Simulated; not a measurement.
Given:

Te2Mo:
```
CELL_PARAMETERS angstrom
      6.75723     0.00000     0.00000
      0.00000     6.69415     0.00000
     -1.14530     0.00000     6.87932
ATOMIC_POSITIONS crystal
  Mo 0.27900 0.04733 0.20060
  Mo 0.72100 0.54733 0.29940
  Mo 0.72100 0.95267 0.79940
  Mo 0.27900 0.45267 0.70060
  Te 0.08051 0.34730 0.34438
  Te 0.91949 0.84730 0.15562
  Te 0.91949 0.65270 0.65562
  Te 0.08051 0.15270 0.84438
  Te 0.44879 0.76277 0.49111
  Te 0.55121 0.26277 0.00889
  Te 0.55121 0.23723 0.50889
  Te 0.44879 0.73723 0.99111
```

This is the PBE-relaxed structure.

### Question
All from the unnamed program at the PBE level (PAW), unless another level is named. Predict the electronic character.

### Answer
metallic (no gap).

### Question
Next, the density of states at the Fermi level?

### Answer
0.89 states/eV per atom (mean over ±0.08 eV).

### Question
Predict the formation energy from the elements (no fitted shifts).

### Answer
0.15 eV/atom.

Space group P2_1/c. A made-up cell: these elements were put on the sites of a structure type; neither database checked (COD, Materials Project) lists it. It is not the phase usual at ambient conditions (space group No. 194). Symmetry was held in the PBE relaxation; its stability against distortions is not shown here. The run is not spin-polarised. The references are the lowest solids computed at this level, not always the standard phases. Scalar-relativistic: spin–orbit coupling is off unless named, which matters more the heavier the elements.

Potentials: the later of the program's two PAW sets.
